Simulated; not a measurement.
**Computed properties of CaSi$_{3}$Ir**

CaSi$_{3}$Ir:
Space group I4mm (No. 107); a = 4.216 Å, b = 4.216 Å, c = 9.900 Å, α = 90.00°, β = 90.00°, γ = 90.00°

```
atom  site  symmetry       x       y       z
----  ----  --------  ------  ------  ------
Ca      2a       4mm  0.0000  0.0000  0.9999
Si      2a       4mm  0.0000  0.0000  0.4085
Si      4b      2mm.  0.0000  0.5000  0.2593
Ir      2a       4mm  0.0000  0.0000  0.6472
```
(The calculation used a cell of 5 atoms; values per cell refer to that cell.)

Space group I4mm (No. 107); conventional cell a = b = 4.216 Å, c = 9.900 Å, α = β = γ = 90.00°.

Method: DFT-PBE with PAW potentials. Structure relaxed to zero pressure with the same functional. Other levels are named where they apply.

### Cell and energy

```
Item                                                           Value
-----------------------------------------------------  -------------
Volume per atom                                             17.59 Å³
Density                                                   5.97 g/cm³
Formation energy from the elements (no fitted shifts)  -0.63 eV/atom
```

### Electronic structure

```
Quantity                                                                     Value
------------------------------------  --------------------------------------------
Electronic character                                             metallic (no gap)
Density of states at the Fermi level  0.38 states/eV per atom (mean over ±0.08 eV)
```

The workflow started from a Materials Project entry (that database holds measured and hypothetical structures alike); the Crystallography Open Database copy checked does not list it. Its standing as an ambient phase is unchecked. The cell was relaxed with PBE under the symmetry of its start; whether a distortion lowers the energy is not shown. The run is not spin-polarised. The references are the lowest solids computed at this level, not always the standard phases. Scalar-relativistic: spin–orbit coupling is off unless named, which matters more the heavier the elements.

Potentials: the later of the program's two PAW sets.
